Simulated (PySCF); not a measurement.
**What different calculations give for C2H6O3Si (SMILES CC(=O)O[SiH2]O)**

```csv
quantity,value,level,conditions
highest occupied level,-6.45 eV,"PBE/def2-TZVP, PySCF",[1]
highest occupied level,-8.14 eV,"PBE0/def2-TZVP, PySCF",[1]
highest occupied level,-10.64 eV,"ωB97X/def2-TZVP, PySCF",[1]
orbital gap,5.30 eV,"PBE/def2-TZVP, PySCF",[1]
orbital gap,8.13 eV,"PBE0/def2-TZVP, PySCF",[1]
orbital gap,12.97 eV,"ωB97X/def2-TZVP, PySCF",[1]
```

[1] gas phase, geometry B3LYP-D3(BJ)/def2-SVP.

Read each number with its level of theory.
